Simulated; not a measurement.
**Question.** Write an input for a single-point calculation of ThTe2 with PBEsol (scalar-relativistic), a cutoff of 420 eV (density cutoff 4 times that), a Γ-centred 4×4×4 mesh and Gaussian smearing of 0.05 eV, without spin polarisation. Forces, stress and eigenvalues are wanted. The structure:
```
Th Te
1.0
     7.7152024956    0.0000000000    0.0000000000
     0.0000000000    7.7152024956    0.0000000000
     0.0000000000    0.0000000000    4.9686293846
Th Te
2 4
Direct
  0.0000000000 0.0000000000 0.0000000000
  0.5000000000 0.5000000000 0.5000000000
  0.3049600000 0.3049600000 0.0000000000
  0.8049600000 0.1950400000 0.5000000000
  0.1950400000 0.8049600000 0.5000000000
  0.6950400000 0.6950400000 0.0000000000
```

**Answer.** 
```yaml
crystal:
  lattice:
    - [7.7152024956, 0.0, 0.0]
    - [0.0, 7.7152024956, 0.0]
    - [0.0, 0.0, 4.9686293846]
  atoms:
    - { symbol: Th, position: [0.0, 0.0, 0.0] }
    - { symbol: Th, position: [0.5, 0.5, 0.5] }
    - { symbol: Te, position: [0.30496, 0.30496, 0.0] }
    - { symbol: Te, position: [0.80496, 0.19504, 0.5] }
    - { symbol: Te, position: [0.19504, 0.80496, 0.5] }
    - { symbol: Te, position: [0.69504, 0.69504, 0.0] }
basis:
  ecutwfc: 420
  ecutrho_ratio: 4
kpoints:
  mp_grid: { grid: [4, 4, 4] }
hamiltonian:
  xc: pbesol
scf:
  occupations: { method: gaussian, width: 0.05 }
output:
  forces: true
  stress: true
  eigenvalues: true
```

Run as written, it has 88 valence electrons, 5709 plane waves at Γ, 16 symmetry operations and 18 irreducible k-points; it took 7 SCF iterations in all. 

This is a trial structure made by placing the elements on a prototype's sites, so it needn't be the stable form.

Run time: the PBEsol single point behind this (6 atoms in its input) took 18 s of wall time on 4 threads (processor not recorded). The program was a development build.
